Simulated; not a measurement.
A run. Input:

Input:
```yaml
crystal:
  lattice:
    - [-2.1540869048, 2.1540869048, 5.0700343208]
    - [2.1540869048, -2.1540869048, 5.0700343208]
    - [2.1540869048, 2.1540869048, -5.0700343208]
  atoms:
    - { symbol: La, position: [0.0, 0.0, 0.0] }
    - { symbol: Ge, position: [0.6374795892, 0.6374795892, 0.0] }
    - { symbol: Ge, position: [0.3625204108, 0.3625204108, 0.0] }
    - { symbol: Ru, position: [0.25, 0.75, 0.5] }
    - { symbol: Ru, position: [0.75, 0.25, 0.5] }
kpoints:
  mp_grid: { grid: [13, 13, 13] }
  band_path:
    path:
      - [[0.0, 0.0, 0.0], [0.0, 0.0, 0.5], [0.25, 0.25, 0.25], [0.0, 0.5, 0.0], [0.0, 0.0, 0.0], [0.5, 0.5, -0.5], [0.2951278508, 0.7048721492, -0.2951278508]]  # Γ-X-P-N-Γ-M-S
      - [[-0.2951278508, 0.2951278508, 0.2951278508], [0.0, 0.0, 0.0]]  # S_0-Γ
      - [[0.0, 0.0, 0.5], [-0.0902557017, 0.0902557017, 0.5]]  # X-R
      - [[0.5, 0.5, -0.0902557017], [0.5, 0.5, -0.5]]  # G-M
    npoints: 12
hamiltonian:
  xc: r2scan
  pseudopotentials: { kind: paw }
scf:
  n_extra_bands: 10
  convergence: { dr2_threshold: 0.0000000001 }
  occupations: { method: gaussian, width: 0.05 }
checkpoint: { write: metal.run }
output:
  forces: true
  stress: true
  eigenvalues: true
  cutoff_correction: 700 eV
  dos:
    e_range: [-15.0, 12.0]
    de: 0.05
    nscf_kmesh: { grid: [20, 20, 20] }
    projected: { site_lists: { cell: [Ge, La, Ru] } }
```

Output (shortened):

```
La: projections on atomic orbitals take those of the free atom [Kr 4d10] 4f0 5s2 5p6 5d1 6s2, of charge +0.00 (hamiltonian.pseudopotentials.projection_atoms) …
Pseudopotential: La, paw, valence charge 11
Pseudopotential: Ge, paw, valence charge 14
Pseudopotential: Ru, paw, valence charge 16
Functional definition: r2SCAN
Crystal: 5 atoms, lattice volume = 94.102 Å³
Basis set: ecut = 500 eV, 2395 PW (Γ), exchange–correlation on 180×180×180 points (64 copies of the dense FFT grid, shifted against one another)
Bands: 46, of which v1, the nominal top of the filled ones, is band 36 counted from 1 (35 counted from 0)
Symmetry: 16 space group operations
Space group: I4/mmm (ITA 139), of the structure as read, at distance tolerance 4.5e-5 Å
k-points: 196 of 2197
SCF iter   1: F=—  HF=-26655.554045 eV  |F-HF|=—  |Δ(HF+E_count)|=         —  Δρ=1.01e-2  dr2=2.14e-1  dr2_τ=3.23e-2  ethr=1.77e-3  ⟨swp⟩=5.4  Hψ=29396  notcnv=0  defer=21
preconditioner: auto → Kerker (q_TF=auto, 2.603 Å⁻¹)
SCF iter   2: F=—  HF=-26655.601718 eV  |F-HF|=—  |Δ(HF+E_count)|=   4.77e-2  Δρ=5.52e-3  dr2=7.39e-2  dr2_τ=1.64e-3  ethr=3.02e-4  ⟨swp⟩=2.8  Hψ=15019  notcnv=0  defer=983
SCF iter   3: F=—  HF=-26655.591185 eV  |F-HF|=—  |Δ(HF+E_count)|=   1.05e-2  Δρ=2.21e-3  dr2=1.04e-2  dr2_τ=2.30e-4  ethr=1.04e-4  ⟨swp⟩=3.6  Hψ=13219  notcnv=0  defer=984
SCF iter   4: F=—  HF=-26655.589509 eV  |F-HF|=—  |Δ(HF+E_count)|=   1.68e-3  Δρ=1.01e-3  dr2=2.41e-3  dr2_τ=1.78e-4  ethr=1.46e-5  ⟨swp⟩=2.6  Hψ=14588  notcnv=0  defer=975
SCF iter   5: F=—  HF=-26655.589147 eV  |F-HF|=—  |Δ(HF+E_count)|=   3.61e-4  Δρ=5.01e-4  dr2=2.72e-4  dr2_τ=1.54e-5  ethr=3.40e-6  ⟨swp⟩=2.1  Hψ=14291  notcnv=0  defer=953
SCF iter   6: F=—  HF=-26655.589159 eV  |F-HF|=—  |Δ(HF+E_count)|=   1.18e-5  Δρ=1.37e-4  dr2=4.08e-5  dr2_τ=1.09e-6  ethr=3.83e-7  ⟨swp⟩=2.0  Hψ=14481  notcnv=0  defer=951
SCF iter   7: F=—  HF=-26655.589171 eV  |F-HF|=—  |Δ(HF+E_count)|=   1.17e-5  Δρ=6.32e-5  dr2=9.17e-6  dr2_τ=2.99e-7  ethr=5.74e-8  ⟨swp⟩=2.3  Hψ=12724  notcnv=0  defer=951
SCF iter   8: F=—  HF=-26655.589171 eV  |F-HF|=—  |Δ(HF+E_count)|=   4.13e-7  Δρ=4.06e-5  dr2=3.78e-6  dr2_τ=2.12e-7  ethr=1.29e-8  ⟨swp⟩=2.0  Hψ=11438  notcnv=0  defer=951
SCF iter  12: F=-26655.589164 eV  HF=-26655.589164 eV  |F-HF|=2.91e-11  |Δ(HF+E_count)|=  2.91e-11  Δρ=1.54e-7  dr2=3.38e-11  dr2_τ=1.73e-12  ethr=1.00e-12  ⟨swp⟩=10.6  Hψ=40619  notcnv=0
SCF 1 converged in 12 iterations: F = -26655.589164 eV  dr2 = 3.38e-11
NSCF: frozen V_eff on 112 k-points
NSCF: frozen V_eff on 641 k-points
SCF converged after 12 iterations
Free energy (F): -26655.589164 eV
Harris-Foulkes:  -26655.589164 eV  (|F-HF|=2.91e-11)
Internal energy: -26655.586857 eV  (E = F + TS)
E sigma→0 (E₀):  -26655.588011 eV
Entropy (-TS):   -0.002307 eV (-0.461 meV/atom)
Estimated correction to a cutoff of 700 eV: -0.008447 eV
Fermi energy:    15.296007 eV
--- Per-component energies (eV) ---
  E_band       = -488.151330
  E_kinetic    = 1450.392529
  E_local      = -8753.164605  (includes V_loc(G=0)·N_el)
  E_nonlocal   = 1625.368489
  E_hartree    = 3572.747826
  E_xc         = -641.419437
  E_vxc        = -833.968743  (∫ρ·V_xc dr)
  E_paw        = -16467.169368  (= ΣΔE_a)
  E_vpaw       = -1176.129945  (= ΣTr[D̂ρ^β])
  E_aug_tail   = 0.000221  (compensation charges beyond the density's cutoff)
  E_vtau       = 53.855588  (kinetic-family band-sum trace: ∫τ·v_τ [+ j·A + Jᵃ·Aᵃ] dr)
  E_ewald      = -7439.617582
  E_core_change = -2.724930  (= ΣΔE_core)
  E_smearing   = -0.002307  (= −TS)
  E_closure    =  0.000000  (closes the sum)
  Σ components = -26655.589164   (vs F -26655.589164, Δ=0.00e0)
  [band-id]    e_kinetic+e_local+e_nonlocal+2·e_hartree+e_vxc+e_vpaw+e_augmentation_tail+e_vtau = -488.150813   (vs E_band -488.151330, Δ=5.17e-4)
--- Forces (eV/Å), atoms counted from 1 ---
  atom   1  La     0.00000000     0.00000000     0.00000000
  atom   2  Ge     0.00000000     0.00000000     0.00048498
  atom   3  Ge     0.00000000     0.00000000    -0.00048498
  atom   4  Ru     0.00000000     0.00000000     0.00000000
  atom   5  Ru     0.00000000     0.00000000     0.00000000
  max |Σ_I F_I| component: 1.04e-17 eV/Å
--- Stress (GPa, compression-positive) ---
       -0.003253       0.000000       0.000000
        0.000000      -0.003253       0.000000
        0.000000       0.000000      -0.001789
  P = ⅓ Tr σ = -0.0028 GPa (-0.028 kbar)
--- Band table (eV; the first three rows and the last of 196) ---
  k-point 0: bands = ["-58.9022", "-58.8746", "-28.3133", "-28.3133", "-28.1476", "-28.1476", "-28.0742", "-28.0350", "-18.3253", "-9.4117", "-9.3766", "-9.3766", "-9.3423", "-9.3423", "-9.3323", "-9.3300", "-9.3213", "-9.3161", "-9.3002", "-1.6203", …
  k-point 1: bands = ["-58.9014", "-58.8754", "-28.3147", "-28.3030", "-28.1586", "-28.1466", "-28.0729", "-28.0361", "-18.3235", "-9.4119", "-9.3773", "-9.3772", "-9.3434", "-9.3428", "-9.3315", "-9.3298", "-9.3213", "-9.3158", "-9.3004", "-1.6438", …
  k-point 2: bands = ["-58.8992", "-58.8776", "-28.3185", "-28.2743", "-28.1890", "-28.1440", "-28.0695", "-28.0389", "-18.3187", "-9.4122", "-9.3793", "-9.3788", "-9.3460", "-9.3443", "-9.3298", "-9.3295", "-9.3215", "-9.3148", "-9.3011", "-1.7015", …
  k-point 195: bands = ["-58.9018", "-58.8750", "-28.3112", "-28.3110", "-28.1502", "-28.1500", "-28.0744", "-28.0353", "-18.3200", "-9.4114", "-9.3777", "-9.3771", "-9.3423", "-9.3417", "-9.3365", "-9.3255", "-9.3209", "-9.3115", "-9.3047", "-1.7005", …
```

Cost: roughly 5 core-minutes on shared cores.

The first step of the workflow began from a Materials Project structure, measured or hypothetical; the Crystallography Open Database copy checked does not list it. Its standing as an ambient phase is unchecked. The r²SCAN relaxation kept the symmetry of its start; its stability against distortions is not shown here. No spin polarisation was allowed. Spin–orbit coupling is left out wherever it is not named.

Potentials: the later of the program's two PAW sets.

The program is a plane-wave DFT code.
